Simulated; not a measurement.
# Y started on a Zn site and a S vacancy, 5.84 Å apart on the ideal sites in zincblende ZnS, 63 atoms, charge −1

Theory: DFT, PBEsol, PAW, plane waves.

Command:

```sh
dft run in.yaml --threads 4 --pin off --max-ram 42750MiB --runs-dir r --events-out ev --progress --plain --backend cuda --devices 0, --max-vram 37GiB
```

The input less its lattice and atoms:

```yaml
crystal:
  symmetry: { detect: false }
kpoints:
  mp_grid: { grid: [1, 1, 1], shift: [0.25, 0.25, 0.25] }
hamiltonian:
  xc: pbesol
total_charge: -1
scf:
  occupations: { method: fermi_dirac, width: 0.01 }
relax:
  f_tol: 0.03
  max_steps: 80
  escape_saddle: false
  adjacent_minimum: "off"
output:
  forces: true
  eigenvalues: true
  populations: true
  charged_corrections: { epsilon: 8.3 }
```

Start:

```
Zn Y S
1.0
    10.71254    0.00000    0.00000
     0.00000   10.71254    0.00000
     0.00000    0.00000   10.71254
Zn Y S
31 1 31
Direct
  0.00091 0.00005 0.00249
  0.00103 0.00238 0.50021
  0.00372 0.50056 0.00343
  0.99667 0.49849 0.50327
  0.50165 0.99567 0.99967
  0.50256 0.00141 0.50123
  0.50221 0.50557 0.99979
  0.24946 0.24681 0.99930
  0.24982 0.25070 0.49987
  0.24749 0.75055 0.00092
  0.24837 0.75030 0.49809
  0.75040 0.24926 0.99862
  0.75025 0.24815 0.50275
  0.75348 0.74897 0.00002
  0.75163 0.75024 0.50038
  0.25155 0.00287 0.24498
  0.24794 0.00012 0.75220
  0.25016 0.50047 0.24846
  0.25016 0.49907 0.74991
  0.74943 0.00004 0.24732
  0.74817 0.99948 0.75099
  0.74854 0.50157 0.24799
  0.74984 0.50050 0.75131
  0.99954 0.24939 0.25026
  0.00026 0.25005 0.75193
  0.99926 0.74934 0.24907
  0.00050 0.75227 0.75056
  0.50265 0.25002 0.25015
  0.49743 0.24834 0.75000
  0.50174 0.75151 0.25051
  0.49753 0.74839 0.75099
  0.49695 0.49958 0.50016
  0.12607 0.12553 0.12433
  0.12566 0.63000 0.12499
  0.12373 0.62587 0.62271
  0.62400 0.12540 0.12624
  0.62863 0.12337 0.62531
  0.62362 0.62454 0.12539
  0.62506 0.62713 0.62585
  0.37538 0.37675 0.12428
  0.37426 0.37372 0.62660
  0.37394 0.87459 0.12892
  0.37597 0.87362 0.62414
  0.87510 0.37274 0.12170
  0.87280 0.37943 0.62542
  0.87642 0.87172 0.12656
  0.87681 0.87648 0.62428
  0.37594 0.12456 0.37821
  0.37332 0.12693 0.87571
  0.37438 0.62756 0.37144
  0.37446 0.62744 0.87269
  0.87075 0.12954 0.37358
  0.87678 0.12142 0.87764
  0.87633 0.62543 0.37643
  0.87363 0.62408 0.87671
  0.12444 0.37480 0.37832
  0.12302 0.37497 0.87309
  0.12093 0.87365 0.37727
  0.12590 0.87114 0.87348
  0.62596 0.37581 0.37858
  0.62386 0.37733 0.87216
  0.62172 0.87404 0.37644
  0.62284 0.87584 0.87330
```

Steps:

```tsv
step	energy less the first (eV)	largest force component (eV/Å)
start	0.000	2.164
1	-2.027	0.666
2	-2.798	0.559
3	-3.281	0.538
4	-3.669	0.470
5	-3.984	0.468
6	-4.170	0.559
7	-4.269	0.177
8	-4.273	0.119
9	-4.300	0.059
10	-4.302	0.018
```

A structure on the way, about -3.98 eV from the start:

```xyz
63
Lattice="10.7125 0.0000 0.0000 0.0000 10.7125 0.0000 0.0000 0.0000 10.7125" Properties=species:S:1:pos:R:3 pbc="T T T"
Zn    0.0060    0.0052   10.6887
Zn    0.3740    0.4054    5.4578
Zn    0.0275    5.3514   10.6880
Zn    0.0069    5.3169    5.3616
Zn    5.3532    0.0277   10.6913
Zn    5.3154    0.0099    5.3627
Zn    5.3489    5.3545    0.0017
Zn    2.6732    2.6752   10.6927
Zn    2.0830    2.0850    5.7060
Zn    2.6480    8.0839   10.6732
Zn    2.5826    8.1580    5.3775
Zn    8.0803    2.6509   10.6685
Zn    8.1482    2.5928    5.3842
Zn    8.0459    8.0448   10.7018
Zn    8.1446    8.1465    5.3595
Zn    2.6631    0.0075    2.7193
Zn    2.3112    0.5177    7.8905
Zn    2.5763    5.2933    2.6684
Zn    2.6162    5.3435    8.0951
Zn    8.0425    0.0270    2.6768
Zn    8.0855   10.7026    8.0252
Zn    8.1091    5.3717    2.6255
Zn    8.1507    5.2784    8.0655
Zn   10.7118    2.6687    2.7170
Zn    0.5126    2.2942    7.8784
Zn    0.0232    8.0515    2.6849
Zn   10.7056    8.0864    8.0221
Zn    5.2925    2.5864    2.6726
Zn    5.3420    2.6217    8.0976
Zn    5.3717    8.1148    2.6238
Zn    5.2716    8.1559    8.0624
Y     5.2809    5.2991    5.3795
S     1.3357    1.3427    1.3395
S     1.3248    6.7001    1.3132
S     1.3337    6.6973    6.6958
S     6.6966    1.3329    1.3099
S     6.6923    1.3351    6.7008
S     6.6950    6.6978    1.3397
S     6.8137    6.8164    6.8172
S     4.0113    4.0137    1.3557
S     3.7780    3.7802    6.7874
S     4.0018    9.4075    1.3103
S     3.8782    9.5156    6.7448
S     9.4017    4.0058    1.3097
S     9.5134    3.8800    6.7495
S     9.3700    9.3745    1.3272
S     9.5011    9.5035    6.6397
S     3.9270    1.3636    4.1127
S     4.0092    1.3120    9.4005
S     3.8680    6.8483    3.8970
S     4.0090    6.7013    9.3657
S     9.3860    1.2859    3.9899
S     9.4463    1.3559    9.2931
S     9.3786    6.6906    4.0297
S     9.3988    6.7098    9.3695
S     1.3585    3.9314    4.1097
S     1.3116    4.0012    9.3941
S     1.2763    9.4076    3.9957
S     1.3547    9.4486    9.2971
S     6.8362    3.8813    3.9060
S     6.6981    4.0159    9.3667
S     6.6907    9.3835    4.0297
S     6.7088    9.3913    9.3715
```

End:

```xyz
63
Lattice="10.7125 0.0000 0.0000 0.0000 10.7125 0.0000 0.0000 0.0000 10.7125" Properties=species:S:1:pos:R:3 pbc="T T T"
Zn   10.6925   10.6969    0.0098
Zn    0.3377    0.3411    5.2956
Zn   10.7039    5.3939   10.7031
Zn    0.0087    5.3014    5.3772
Zn    5.3905   10.7070   10.7029
Zn    5.2968    0.0148    5.3766
Zn    5.3646    5.3691   10.6789
Zn    2.6976    2.7023    0.0329
Zn    2.0331    2.0413    5.4024
Zn    2.6828    8.0295   10.6734
Zn    2.6362    8.1686    5.4153
Zn    8.0261    2.6871   10.6717
Zn    8.1644    2.6416    5.4155
Zn    8.0432    8.0470   10.6765
Zn    8.1743    8.1789    5.3691
Zn    2.7029   10.7056    2.6629
Zn    2.2236    0.5082    8.0973
Zn    2.6169    5.3392    2.6711
Zn    2.6084    5.2995    8.0706
Zn    8.0149    0.0078    2.6792
Zn    8.1019    0.0295    8.0013
Zn    8.0824    5.4008    2.6501
Zn    8.1764    5.2841    8.0189
Zn   10.7007    2.7071    2.6632
Zn    0.5122    2.2222    8.0967
Zn    0.0032    8.0191    2.6794
Zn    0.0246    8.1054    8.0011
Zn    5.3347    2.6200    2.6709
Zn    5.2949    2.6128    8.0706
Zn    5.3969    8.0868    2.6508
Zn    5.2790    8.1809    8.0188
Y     5.2271    5.2307    5.5081
S     1.3339    1.3387    1.3398
S     1.3381    6.7035    1.3213
S     1.3484    6.6968    6.6874
S     6.6996    1.3425    1.3205
S     6.6925    1.3532    6.6876
S     6.6995    6.7039    1.3201
S     6.8290    6.8344    6.7825
S     4.0491    4.0534    1.3658
S     3.6492    3.6536    6.7659
S     4.0382    9.3588    1.2997
S     3.8694    9.5550    6.7790
S     9.3549    4.0424    1.2989
S     9.5498    3.8744    6.7797
S     9.3474    9.3513    1.3544
S     9.5498    9.5540    6.6223
S     3.9875    1.3445    4.0256
S     4.0241    1.3188    9.4522
S     3.9323    6.8177    3.9572
S     4.0256    6.6856    9.3070
S     9.3564    1.3372    3.9557
S     9.3779    1.3469    9.3850
S     9.3825    6.6925    4.0511
S     9.3961    6.7304    9.3369
S     1.3394    3.9933    4.0250
S     1.3143    4.0276    9.4512
S     1.3332    9.3606    3.9552
S     1.3417    9.3797    9.3867
S     6.8132    3.9362    3.9565
S     6.6809    4.0305    9.3069
S     6.6877    9.3872    4.0515
S     6.7266    9.3999    9.3361
```

The calculation finished and met its thresholds.

Time: 23 s of wall time on one NVIDIA H100 with 4 processor threads, on a host shared with other runs; peak host memory 1.5 GiB.

Q: How much energy did the relaxation gain, and which atom moved most?

A: 4.30 eV in 10 steps, from a start with small random displacements; atom 9 (Zn) moved 0.91 Å, the median atom 0.07 Å (drift of the whole cell removed).

The one k point has no symmetry partners, which can distort the end along one axis.
